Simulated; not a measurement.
Problem. Free-standing sheets of Bi2NiTe4, MnBi2Te4-type layer and SrTi2O5, perovskite (001) sheet AB2X5 layer are relaxed with DFT-r²SCAN+D4 with PAW potentials. Aligned at the vacuum level, what band offsets and what type of junction result?

Solution. Bi2NiTe4: VBM -4.84, CBM -4.25 eV; SrTi2O5: VBM -5.17, CBM -3.62 eV. Valence offset 0.33 eV (Bi2NiTe4 higher), conduction offset 0.63 eV (Bi2NiTe4 lower): type I (straddling).

Natural alignment of Kohn–Sham levels: no interface dipole, strain or quasiparticle shift.

Spin orders computed, not proven ground states: Bi2NiTe4, MnBi2Te4-type layer ferromagnetic. All cells were relaxed under the symmetry of their starts (and spin orders); stability against distortions was not tested throughout. Rows with no word on spin ran without spin polarisation. Scalar-relativistic: spin–orbit coupling is off unless named, which matters more the heavier the elements. Constructed layers (a layer type filled with these elements): Bi2NiTe4, MnBi2Te4-type layer; SrTi2O5, perovskite (001) sheet AB2X5 layer.

Potentials: the later of the program's two PAW sets.

Edges and masses are those of Kohn–Sham bands, whose gap is no quasiparticle gap.
